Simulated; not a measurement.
Ni:
```
Ni
1.0
    0.00000     1.73178     1.73178
    1.73178     0.00000     1.73178
    1.73178     1.73178     0.00000
Ni
1
Cartesian
  0.00000   0.00000   0.00000
```
Starting moments (μB, in the order of the atoms Ni): 0.7.

Relaxed with PBEsol. Special points in fractions of this cell's reciprocal vectors: Γ (0.000, 0.000, 0.000); X (0.500, 0.000, 0.500); U (0.625, 0.250, 0.625); K (0.375, 0.375, 0.750); L (0.500, 0.500, 0.500); W (0.500, 0.250, 0.750).

Q: List the band energies nearest the Fermi level at these points for PBEsol in a plane-wave PAW code.

A: In eV from the Fermi level; about four levels below and three above (degenerate sets whole), none deeper than 8.9 eV; … stands for higher levels left out; points with the same levels are listed once.

| k | below | above |
|---|---|---|
| Γ ↑ | -2.59 -2.59 -2.59 | … |
| X ↑ | -4.51 -0.55 -0.45 -0.45 | … |
| U ↑ | -4.00 -2.26 -1.15 -0.72 | … |
| L ↑ | -2.58 -2.58 -0.60 -0.60 | … |
| W ↑ | -3.29 -3.29 -1.40 -0.44 | … |
| Γ ↓ | -1.85 -1.85 -1.85 | … |
| X ↓ | -4.65 -3.91 | 0.11 0.40 0.40 |
| U ↓ | -3.84 -3.46 -1.66 -0.53 | 0.11 … |
| L ↓ | -4.77 -1.95 -1.95 -0.56 | … |
| W ↓ | -3.66 -2.70 -2.70 -0.80 | 0.41 … |

Space group Fm-3m (fcc (Cu type)). The cell was relaxed with PBEsol under the symmetry of its start. Magnetic state: ferromagnetic, chosen from 3 collinear starts compared on coarse meshes (ties went to the first, and starts can fall back to one state), not a proven ground state. Textbook magnetic order: ferromagnetic.

Potentials: the earlier of the program's two PAW sets. The files were generated under PBE; for other functionals the program regenerates the frozen cores, and for LDA and PBEsol the local potential too.
